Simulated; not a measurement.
AlRu (CsCl type, Pm-3m), a = b = c = 2.9825 Å, α = β = γ = 90.00°.

Relaxed with r²SCAN.

Problem. Decompose the optical modes at the zone centre into irreducible representations, and say which are infrared and Raman allowed.

Solution. Point group m-3m: Γ_opt = T1u. Infrared: T1u. Raman: none.

Problem. Assign frequencies (DFPT, r²SCAN in a plane-wave PAW code).

Solution. T1u 323 cm⁻¹.

Symmetry was held in the r²SCAN relaxation; phonons on a q-mesh show no instability. No spin polarisation was allowed. As this level gives no gap, phonon frequencies hold no LO–TO term and depend on the k-mesh and smearing (Fermi–Dirac, 0.1 eV here).

Potentials: the later of the program's two PAW sets.
